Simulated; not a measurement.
## Data sheet: Co (DFT)

Co:
```xyz
6
Lattice="0.0000 3.2065 3.2065 3.2065 0.0000 3.2065 3.2065 3.2065 0.0000" Properties=species:S:1:pos:R:3 pbc="T T T"
Co     4.8098     4.8098     4.8098
Co     3.2065     3.2065     3.2065
Co     2.4049     2.4049     0.8016
Co     2.4049     0.8016     2.4049
Co     0.8016     0.8016     0.8016
Co     0.8016     2.4049     2.4049
```
The run started spin-polarised and ended ferromagnetic.

Space group Fd-3m (No. 227); conventional cell a = b = c = 6.4131 Å, α = β = γ = 90.00°.

Method: PBEsol in a plane-wave PAW code. Structure relaxed to zero pressure with the same functional. Other levels are named where they apply.

Cell and energy:

| Item | Value |
|---|---|
| Volume per atom | 10.99 Å³ |
| Density | 8.90 g/cm³ |

Electronic structure:

| Property | Value |
|---|---|
| Electronic character | metallic (no gap) |
| Density of states at the Fermi level | 1.2 states/eV per atom (mean over ±0.08 eV) |

Magnetism:

| Item | Result |
|---|---|
| Magnetic order | ferromagnetic |
| Net moment | 1.72 μB per atom |

Mechanics:

| Property | Value |
|---|---|
| Bulk modulus (Birch–Murnaghan fit) | 213 GPa |
| Pressure derivative B′ | 3.6 |
| Elastic constants (relaxed ions, GPa) | C11 = 319, C12 = 163, C44 = 107 |
| Mechanical stability | stable (all eigenvalues of C positive) |
| Hill bulk and shear moduli | 215 and 94.5 GPa |
| Young's modulus | 247 GPa |
| Poisson's ratio | 0.31 |
| Debye temperature from the elastic constants | 488 K |

The first step of the workflow began from a Materials Project structure, measured or hypothetical; the Crystallography Open Database copy checked does not list it. It is not the phase usual at ambient conditions (space group No. 194). The cell was relaxed with PBEsol under the symmetry of its start; whether a distortion lowers the energy is not shown. The final state is ferromagnetic, chosen from 4 collinear starts compared on coarse meshes (ties went to the first, and starts can fall back to one state), not a proven ground state. As this level gives no gap, shear constants depend on the k-mesh and smearing (Fermi–Dirac, 0.1 eV here). On the denser mesh and wider smearing of the elastic run this cell carries a stress of 0.3 GPa.

Potentials: the earlier of the program's two PAW sets. The files were generated under PBE; for other functionals the program regenerates the frozen cores, and for LDA and PBEsol the local potential too.
